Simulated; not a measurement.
Consider the following.

AlGa3N4:
```cif
data_AlGa3N4
_chemical_formula_sum 'Al1 Ga3 N4'
_space_group_name_H-M_alt 'Pm'
_space_group_IT_number 6
_space_group_name_Hall 'P -2y'
_cell_length_a 5.14234
_cell_length_b 3.16499
_cell_length_c 5.47826
_cell_angle_alpha 90.000
_cell_angle_beta 90.037
_cell_angle_gamma 90.000
loop_
_atom_site_label
_atom_site_type_symbol
_atom_site_symmetry_multiplicity
_atom_site_Wyckoff_symbol
_atom_site_fract_x
_atom_site_fract_y
_atom_site_fract_z
_atom_site_occupancy
Al1 Al 1 b 0.00061 0.50000 0.66737 1
Ga1 Ga 1 b 0.49910 0.50000 0.33492 1
Ga2 Ga 1 a 0.49903 0.00000 0.83154 1
Ga3 Ga 1 a 0.99978 0.00000 0.16619 1
N1 N 1 b 0.11964 0.50000 0.34010 1
N2 N 1 a 0.11761 0.00000 0.82639 1
N3 N 1 a 0.62042 0.00000 0.16621 1
N4 N 1 b 0.63120 0.50000 0.66728 1
```

This is the PBEsol-relaxed structure.

All from DFT-PBEsol with PAW potentials, unless another level is named. Give the formation energy from the elements (no fitted shifts).

-798 meV/atom.

Give the electron effective mass.

0.21 mₑ (isotropic).

Give the band gap.

2.36 eV (direct).

Predict the weight of the conduction-edge state by species (Voronoi cells).

N 54 %, Ga 38 %, Al 8 %.

The workflow started from a Materials Project entry (that database holds measured and hypothetical structures alike); the Crystallography Open Database copy checked does not list it. With Al and Ga taken as one species the cell has the higher symmetry P6_3mc, so it may be an ordered model of a mixed-site phase. Its standing as an ambient phase is unchecked. The cell was relaxed with PBEsol under the symmetry of its start; of distortions, only those at the zone centre were tested. The references are the lowest solids computed at this level, not always the standard phases (solids in place of the gases). Spin–orbit coupling is left out wherever it is not named.

Potentials: the later of the program's two PAW sets.
